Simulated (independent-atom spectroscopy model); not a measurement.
**Data sheet for KNaLaTaO₅ from an independent-atom model**

Density 5.364 g/cm³ (from a DFT-relaxed cell); formula mass 462 g/mol; mass fractions K 8.5 %, Na 5.0 %, La 30.1 %, Ta 39.2 %, O 17.3 %.

**Neutron scattering length density.** Calculated from tabulated bound coherent scattering lengths (real part) and cross sections, with absorption scaled as 1/v; nuclear scattering only.

Wavelength 10 Å.

```
Scattering length density                                : 3.60 × 10⁻⁶ Å⁻²
Critical q                                               : 0.0135 Å⁻¹
Absorption coefficient                                   : 1.25 cm⁻¹
Incoherent coefficient                                   : 0.0212 cm⁻¹
N × coherent cross section (no crystal structure)        : 0.273 cm⁻¹
1/e length, absorption and incoherent                    : 7.85 mm
X-ray scattering length density at Cu Kα (rₑNΣf₁, Henke) : 38.2 × 10⁻⁶ Å⁻²
```

**Ion backscattering.** Simulated ion backscattering from a thin film (Rutherford cross sections with L'Ecuyer screening, mean atomic weights, no energy loss or resonances); ideal resolution, and atoms about as light as the ion give no peak.

Conditions: 2 MeV ⁴He ions, scattering angle 150°.

```tsv
energy (keV)	assignment	relative intensity	kinematic factor	cross section (b/sr)
770	O	5.4	0.3848	0.0850
1037	Na	2.2	0.5185	0.170
1363	K	6.7	0.6815	0.526
1796	La	61.2	0.8980	4.78
1841	Ta	100.0	0.9207	7.81
```
